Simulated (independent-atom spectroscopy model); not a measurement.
## X-ray reflectivity of LiNbO₃ / Al / MgF₂ / Ag / GaAs

Model calculation of the specular X-ray reflectivity by Parratt recursion with Névot-Croce roughness and Henke factors; no beam divergence or background; θ is the grazing angle of incidence, not 2θ. Photon energy 6930.3 eV; layers from the top.

```
 layer  density (g/cm³)  thickness (nm)  roughness of its top (nm)
LiNbO₃             4.63            12.3                       0.96
    Al             2.47            52.1                       0.86
  MgF₂             2.79              49                       0.67
    Ag            10.12             4.3                       0.86
  GaAs             5.32       substrate                       0.52
```

| θ (°) | log₁₀ R |
| --- | --- |
| 0.06 | -0.01 |
| 0.07 | -0.01 |
| 0.08 | -0.01 |
| 0.09 | -0.01 |
| 0.1 | -0.01 |
| 0.11 | -0.02 |
| 0.12 | -0.02 |
| 0.13 | -0.02 |
| 0.14 | -0.02 |
| 0.15 | -0.02 |
| 0.16 | -0.02 |
| 0.17 | -0.03 |
| 0.18 | -0.03 |
| 0.19 | -0.03 |
| 0.2 | -0.03 |
| 0.21 | -0.03 |
| 0.22 | -0.04 |
| 0.23 | -0.04 |
| 0.24 | -0.05 |
| 0.25 | -0.05 |
| 0.26 | -0.06 |
| 0.27 | -0.12 |
| 0.28 | -0.09 |
| 0.29 | -0.12 |
| 0.3 | -0.25 |
| 0.31 | -0.11 |
| 0.32 | -0.20 |
| 0.33 | -0.23 |
| 0.34 | -0.16 |
| 0.35 | -0.81 |
| 0.36 | -0.20 |
| 0.37 | -0.24 |
| 0.38 | -1.06 |
| 0.39 | -0.38 |
| 0.4 | -0.34 |
| 0.41 | -0.95 |
| 0.42 | -0.78 |
| 0.43 | -0.43 |
| 0.44 | -0.68 |
| 0.45 | -2.16 |
| 0.46 | -0.72 |
| 0.47 | -0.68 |
| 0.48 | -1.25 |
| 0.49 | -1.27 |
| 0.5 | -0.83 |
| 0.51 | -0.97 |
| 0.52 | -1.38 |
| 0.53 | -1.10 |
| 0.54 | -1.01 |
| 0.55 | -1.31 |

The reflectivity stays below one half from 0.38° on. Away from its ends the grid shows 9 minima deeper than 0.02 in log₁₀ R, and log₁₀ R is -1.3 at 0.55°.
